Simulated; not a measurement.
A starting guess for MoP:

```xyz
2
Lattice="2.9870 0.0000 0.0000 0.0000 2.9870 0.0000 0.0000 0.0000 2.9870" Properties=species:S:1:pos:R:3 pbc="T T T"
Mo     0.0000     0.0000     0.0000
P      1.4935     1.4935     1.4935
```

Q: What pressure does PBE (plane waves, PAW) find here?

A: 3.6 GPa.

Q: Cell and atoms are relaxed under the start's symmetry. What changes?

A: The volume grows by 1.5 % and the energy changes by -2 meV/atom; space group Pm-3m. Structure at the end of this first relaxation, on a coarse k-mesh:
```xyz
2
Lattice="3.0023 0.0000 0.0000 0.0000 3.0023 0.0000 0.0000 0.0000 3.0023" Properties=species:S:1:pos:R:3 pbc="T T T"
Mo     0.0000     0.0000     0.0000
P      1.5011     1.5011     1.5011
```

The cell is a constructed one: a structure type filled with these elements; neither database checked (COD, Materials Project) lists it. COD files the formula under space group No. 187, so this cell is another polymorph or a model. Its standing as an ambient phase is unchecked. The cell was relaxed with PBE under the symmetry of its start; its stability against distortions is not shown here. The run is not spin-polarised.

Potentials: the later of the program's two PAW sets.
